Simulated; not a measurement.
Cs$_{2}$VHO$_{4}$:
```xyz
16
Lattice="2.6773 -6.7230 0.0000 2.6773 6.7230 0.0000 0.0000 0.0000 8.7115" Properties=species:S:1:pos:R:3 pbc="T T T"
Cs     2.6773    -1.8071     0.5277
Cs     2.6773     1.8071     4.8835
Cs     2.6773     5.9919     3.3701
Cs     2.6773    -5.9919     7.7259
V      2.6773    -2.2760     5.4402
V      2.6773     2.2760     1.0844
H      2.6773     4.9781     6.1970
H      2.6773    -4.9781     1.8413
O      2.6773     1.7756     8.1996
O      2.6773    -1.7756     3.8438
O      4.1432    -1.6520     6.1961
O      1.2114     1.6520     1.8403
O      1.2114    -1.6520     6.1961
O      4.1432     1.6520     1.8403
O      2.6773     3.9504     1.1500
O      2.6773    -3.9504     5.5057
```

Relaxed with r²SCAN.

**Question.** Give charges and volumes of the independent atoms from Bader basins, r²SCAN (plane waves, PAW).

**Answer.** 

```tsv
atom	Bader charge (e)	Bader volume (Å³)
Cs1	+0.88	37.0
Cs3	+0.87	34.3
V5	+2.23	7.7
H7	+0.64	1.3
O9	-1.08	19.7
O11	-1.22	18.8
O15	-1.10	19.1
```

Space group Cmc2_1. The workflow started from a Materials Project entry (that database holds measured and hypothetical structures alike); the Crystallography Open Database copy checked does not list it. Whether it is the stable phase at ambient conditions was not checked. Symmetry was held in the r²SCAN relaxation; its stability against distortions is not shown here. No spin polarisation was allowed. No Hubbard U is applied. Spin–orbit coupling is left out wherever it is not named.

Potentials: the later of the program's two PAW sets.
